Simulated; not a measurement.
A starting guess for Zr:

```
CELL_PARAMETERS angstrom
      3.23000     0.00000     0.00000
     -1.61500     2.79726     0.00000
      0.00000     0.00000     5.14539
ATOMIC_POSITIONS crystal
  Zr 0.33333 0.66667 0.75000
  Zr 0.66667 0.33333 0.25000
```

What pressure does plane-wave PAW PBEsol find here?

-3.1 GPa.

Cell and atoms are relaxed under the start's symmetry. What changes?

The volume shrinks by 3.3 % and the energy changes by -8 meV/atom; space group P6_3/mmc. Structure at the end of this first relaxation, on a coarse k-mesh:
```
CELL_PARAMETERS angstrom
      3.18330     0.00000     0.00000
     -1.59165     2.75682     0.00000
      0.00000     0.00000     5.12240
ATOMIC_POSITIONS crystal
  Zr 0.33333 0.66667 0.75000
  Zr 0.66667 0.33333 0.25000
```

The PBEsol relaxation kept the symmetry of its start. The run is not spin-polarised.

Potentials: the earlier of the program's two PAW sets. The files were generated under PBE; for other functionals the program regenerates the frozen cores, and for LDA and PBEsol the local potential too.
